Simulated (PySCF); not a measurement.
## C2BrClF2 (SMILES F/C(Cl)=C(\F)Br): values from several kinds of calculation

| quantity | value | level | conditions |
|---|---|---|---|
| dipole moment | 0.83 D | PBE/def2-TZVP, PySCF | [1] |
| dipole moment | 0.98 D | ωB97X/def2-TZVP, PySCF | [1] |
| highest occupied level | -6.08 eV | PBE/def2-TZVP, PySCF | [1] |
| highest occupied level | -9.63 eV | ωB97X/def2-TZVP, PySCF | [1] |
| mean static polarisability | 57.5 bohr³ | PBE/def2-TZVP, PySCF | [1] |
| mean static polarisability | 55.2 bohr³ | ωB97X/def2-TZVP, PySCF | [1] |
| orbital gap | 4.47 eV | PBE/def2-TZVP, PySCF | [1] |
| orbital gap | 11.38 eV | ωB97X/def2-TZVP, PySCF | [1] |

[1] gas phase, geometry TPSSh-D3(BJ)/def2-SVP.

Each value carries the errors of the level beside it; levels differ from row to row.
